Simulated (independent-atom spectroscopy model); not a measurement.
Sr₃CaCl₄F₄: ion backscattering

Material: Sr₃CaCl₄F₄, density 3.632 g/cm³ (from a DFT-relaxed cell). Simulated ion backscattering from a thin film (Rutherford cross sections with L'Ecuyer screening, mean atomic weights, no energy loss or resonances); ideal resolution, and atoms about as light as the ion give no peak.

Conditions: 0.2 MeV ¹H ions, scattering angle 170°.

```csv
energy (keV),assignment,relative intensity,kinematic factor,cross section (b/sr)
162.0,F,7.6,0.8100,2.64
178.7,Cl,27.2,0.8933,9.39
181.0,Ca,9.4,0.9050,13.0
191.1,Sr,100.0,0.9554,46.0
```

**Question.** How do the shares of the listed intensity compare with the atomic fractions?

**Answer.** Sr: 69.3 % of the intensity, 25.0 % of the atoms; Cl: 18.9 % of the intensity, 33.3 % of the atoms; Ca: 6.5 % of the intensity, 8.3 % of the atoms; F: 5.3 % of the intensity, 33.3 % of the atoms. The Rutherford cross section grows roughly as Z².
